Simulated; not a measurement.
ZnSiP₂:
```
CELL_PARAMETERS angstrom
     -2.67654     2.67654     5.22284
      2.67654    -2.67654     5.22284
      2.67654     2.67654    -5.22284
ATOMIC_POSITIONS crystal
  Zn 0.75000 0.25000 0.50000
  Zn 0.00000 0.00000 0.00000
  Si 0.25000 0.75000 0.50000
  Si 0.50000 0.50000 0.00000
  P  0.13954 0.12500 0.51454
  P  0.61046 0.62500 0.48546
  P  0.37500 0.86046 0.98546
  P  0.87500 0.38954 0.01454
```

Tensor components refer to the Cartesian frame of this cell.

Task: Give the proper piezoelectric stress tensor with relaxed ions from DFT-PBEsol with PAW potentials.

Result: In C/m², rows x, y, z, Voigt columns; mesh uncertainty up to 0.01.
```
0.00  0.00  0.00  0.00  0.00  0.00
0.00  0.00  0.00  0.00  0.00  0.00
0.00  0.00  0.00  0.00  0.00  0.08
```

The elastic tensor of the same run (GPa):

```
      1     2     3     4     5     6
-  ----  ----  ----  ----  ----  ----
1   144  64.4  68.6   0.0   0.0   0.0
2  64.4   144  68.6   0.0   0.0   0.0
3  68.6  68.6   142   0.0   0.0   0.0
4   0.0   0.0   0.0  71.7   0.0   0.0
5   0.0   0.0   0.0   0.0  71.7   0.0
6   0.0   0.0   0.0   0.0   0.0  70.2
```

Task: Convert to strain constants d = e·S.

Result: In pC/N:
```
0.0  0.0  0.0  0.0  0.0  0.0
0.0  0.0  0.0  0.0  0.0  0.0
0.0  0.0  0.0  0.0  0.0  1.1
```

Space group I-42d (chalcopyrite). Symmetry was held in the PBEsol relaxation; of distortions, only those at the zone centre were tested.

Potentials: the later of the program's two PAW sets.
